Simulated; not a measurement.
LaAs:
```yaml
crystal:
  lattice:
    - [0.00000, 3.09730, 3.09730]
    - [3.09730, 0.00000, 3.09730]
    - [3.09730, 3.09730, 0.00000]
  atoms:
    - { symbol: La, position: [0.00000, 0.00000, 0.00000] }
    - { symbol: As, position: [0.50000, 0.50000, 0.50000] }
```

Relaxed with PBE. Special points in fractions of this cell's reciprocal vectors: Γ (0.000, 0.000, 0.000); X (0.500, 0.000, 0.500); U (0.625, 0.250, 0.625); K (0.375, 0.375, 0.750); L (0.500, 0.500, 0.500); W (0.500, 0.250, 0.750).

### Question
List the band energies nearest the Fermi level at these points for DFT-PBE with PAW potentials.

### Answer
In eV from the Fermi level; about four levels below and three above (degenerate sets whole), none deeper than 8.9 eV; points with the same levels are listed once.

```
k                    below                above
-  -----------------------  -------------------
Γ                        –       0.11 0.11 0.11
X  -1.13 -0.19 -0.19 -0.07  2.52 2.55 2.61 2.61
U        -1.68 -1.18 -0.95       1.29 2.47 2.47
L  -8.57 -3.10 -1.65 -1.65       2.20 2.43 2.43
W        -1.69 -1.13 -1.13  2.02 2.02 2.58 2.58
```

Space group Fm-3m (rock salt). The workflow started from a Materials Project entry (that database holds measured and hypothetical structures alike); the Crystallography Open Database files this formula in space group No. 225, but the cells were not matched. Whether it is the stable phase at ambient conditions was not checked. The cell was relaxed with PBE under the symmetry of its start; whether a distortion lowers the energy is not shown. A small band overlap can be real or an error of a semilocal functional. Scalar-relativistic: spin–orbit coupling is off unless named, which matters more the heavier the elements.

Potentials: the later of the program's two PAW sets.
